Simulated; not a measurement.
Mg₂Si, in the lowest of the structures calculated here: Fm-3m (No. 225), cF12; a = 6.3648 Å, b = 6.3648 Å, c = 6.3648 Å, α = 90.00°, β = 90.00°, γ = 90.00°; Si 4a (0.000, 0.000, 0.000); Mg 8c (0.250, 0.250, 0.250). Calculation: PBE (plane waves to 420 eV, PAW, scalar-relativistic). Element references, the lowest calculated here: Mg (P6₃/mmc), Si (Fd-3m).

Total energies (eV/atom, σ → 0; comparable only within this code, potentials and settings):

| phase | E (eV/atom) |
|---|---|
| Mg2Si (Fm-3m) | -1494.631 |
| Mg (P6₃/mmc) | -1923.804 |
| Si (Fd-3m) | -635.810 |

What is the formation energy of this Fm-3m form of Mg2Si from the elements?

E_f = -1494.631 − [2 × (-1923.804) + 1 × (-635.810)] / 3 = -0.16 eV/atom (-0.5 eV per formula unit).

Static energies, no anion corrections, no zero-point energy. Values are rounded to 0.01 eV/atom. The compounds carry no spin polarisation.
